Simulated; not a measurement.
## Energy landscape near a HfTi structure

All numbers below come from DFT PBE, scalar-relativistic, plane waves, PAW.

Cutoff 420 eV; k points 14×14×8 on the computed 2-atom cell (Γ-centred); Gaussian smearing, width 0.10 eV; no spin polarisation.

Reference cell:

```
CELL_PARAMETERS angstrom
3.08615 0.00000 0.00000
-1.54307 2.67268 0.00000
0.00000 0.00000 4.82926
ATOMIC_POSITIONS crystal
Hf 0.66667 0.33333 0.50000
Ti 0.33333 0.66667 0.00000
```

Each variant moves atoms of this cell by the vectors given, if any (Å), and then applies a symmetric strain (tensor components, Cartesian axes). The reference cell isn't relaxed at this level. Energies are per atom at zero smearing, counted from the lowest variant. Pressure is positive in compression.

1. strain (xx yy zz yz xz xy, %) 1.92 0.72 4.31 0.05 -0.33 3.00; moves: Hf1 (0.004, 0.073, 0.068); Ti2 (-0.004, -0.073, -0.068)
2. strain (xx yy zz yz xz xy, %) -3.10 1.40 1.39 -1.77 1.31 2.71; moves: Hf1 (-0.048, 0.019, 0.086); Ti2 (0.048, -0.019, -0.086)
3. strain (xx yy zz yz xz xy, %) 3.51 4.78 3.16 -1.00 0.75 0.26; moves: Hf1 (-0.081, -0.015, 0.056); Ti2 (0.081, 0.015, -0.056)

```tsv
result	ΔE (meV/atom)	P (GPa)	largest force (eV/Å)
A	0.0	-4.84	0.41
B	32.5	-8.69	0.43
C	26.4	2.99	1.03
```

Question: Which variant gave which result?

Answer: A is 1, B is 3, C is 2. The pressure falls as the cell grows: from the smallest volume to the largest the variants are 2, 1, 3.

Spin–orbit coupling is left out, which can shift energies with elements as heavy as these.

Cost: 3 timed runs behind this (PBE single point; inputs of 2 atoms) took 16 to 24 s of wall time each, on one thread (processor not recorded). The program was a development build.
